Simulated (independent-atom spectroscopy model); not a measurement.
Simulated ion backscattering from a thin film (Rutherford cross sections with L'Ecuyer screening, mean atomic weights, no energy loss or resonances); ideal resolution, and atoms about as light as the ion give no peak. Conditions: 2.3 MeV ⁴He ions, scattering angle 170°.

Task: Which composition gives this spectrum?

| energy (keV) | relative intensity |
| --- | --- |
| 1189 | 1.1 |
| 2051 | 100.0 |

In this model the signal per atom, relative to the largest, is 0.0424 for the peak at 1189, 1.00 for the peak at 2051.

A. La₃Mg
B. La₄Mg
C. La₅Mg
D. LaMg₁₂

Result: B. Assignments: 1189 Mg, 2051 La. Intensity over signal per atom gives Mg 1.1/0.0424 ≈ 25, La 100.0/1.00 ≈ 100, in the ratio 1 : 4.
